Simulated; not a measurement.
SnO in space group P4/nmm (No. 129; Sn on 2c, O on 2b) at seven volumes, DFT-LDA with PAW potentials, shape and atoms relaxed at each. One row is withheld.

```json
[
 {"V (Å³/atom)": "15.022", "P (GPa)": "?"},
 {"V (Å³/atom)": "15.517", "P (GPa)": "2.96"},
 {"V (Å³/atom)": "16.012", "P (GPa)": "1.25"},
 {"V (Å³/atom)": "16.507", "P (GPa)": "0.01"},
 {"V (Å³/atom)": "17.002", "P (GPa)": "-0.98"},
 {"V (Å³/atom)": "17.498", "P (GPa)": "-1.74"},
 {"V (Å³/atom)": "17.993", "P (GPa)": "-2.26"}
]
```

### Question
Fit the shown pressures and predict the withheld one.

### Answer
P = (3/2)B₀(x^(7/2) − x^(5/2))[1 + (3/4)(B′ − 4)(x − 1)] with x = (V₀/V)^(2/3). Least squares on the six rows gives V₀ = 16.503 Å³/atom, B₀ = 37.5 GPa, B′ = 8.07. At V = 15.022, x = 1.0647 and P = 5.10 GPa. The run itself gave 5.20 GPa.

Symmetry was held in the LDA relaxation; of distortions, only those at the zone centre were tested. A crystal of weakly bound layers computed without a dispersion correction: the cell and the soft elastic constants depend strongly on that. Spin–orbit coupling is left out wherever it is not named.

Potentials: the earlier of the program's two PAW sets. The files were generated under PBE; for other functionals the program regenerates the frozen cores, and for LDA and PBEsol the local potential too.
